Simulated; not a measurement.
Values for one crystal, relaxed and computed with plane-wave PAW PBEsol; other levels are named.

- Volume per atom: 7.80 Å³
- Electronic character: metallic (no gap)
- Young's modulus: 260 GPa
- Hill bulk and shear moduli: 121 and 114 GPa
- Debye temperature from the elastic constants: 1270 K
- Elastic constants (relaxed ions, GPa): C11 = 212, C12 = 74.7, C44 = 161
- Mechanical stability: stable (all eigenvalues of C positive)

Q: Which of these materials gives this?
(A) Ag, fcc (Cu type)
(B) W, fcc (Cu type)
(C) Be, fcc (Cu type)
(D) Pd, fcc (Cu type)

A: C, Be, fcc (Cu type)

Space group Fm-3m (fcc (Cu type)). The start of the workflow was typed in or built on a structure type; neither database checked (COD, Materials Project) lists it. It is not the phase usual at ambient conditions (space group No. 194). The cell was relaxed with PBEsol under the symmetry of its start; its stability against distortions is not shown here. As this level gives no gap, shear constants depend on the k-mesh and smearing (Fermi–Dirac, 0.1 eV here).

Potentials: the earlier of the program's two PAW sets. The files were generated under PBE; for other functionals the program regenerates the frozen cores, and for LDA and PBEsol the local potential too.
